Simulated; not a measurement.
SrTe:
Space group Fm-3m (No. 225); a = b = c = 6.706 Å, α = β = γ = 90.00°

```
atom  site  symmetry       x       y       z
----  ----  --------  ------  ------  ------
Sr      4a      m-3m  0.0000  0.0000  0.0000
Te      4b      m-3m  0.5000  0.5000  0.5000
```
(The calculation used a cell of 2 atoms; values per cell refer to that cell.)

Relaxed with r²SCAN.

Question: Give the optical modes at the zone centre with their infrared and Raman activity from DFPT, the unnamed program at the r²SCAN level (PAW).

Answer: Transverse frequencies, without the LO–TO term; a row sums one degenerate level.

```
ω (cm⁻¹)  degeneracy  IR ((D/Å)²/amu)  Raman (Å⁴/amu)  activity  symmetry
--------  ----------  ---------------  --------------  --------  --------
117                3             7.46               0        IR       T1u
```

Question: How high does the top mode go among those that the LO–TO term moves?

Answer: 164 cm⁻¹ for q along x.

Symmetry was held in the r²SCAN relaxation; of distortions, only those at the zone centre were tested. Scalar-relativistic: spin–orbit coupling is off unless named, which matters more the heavier the elements.

Potentials: the later of the program's two PAW sets.
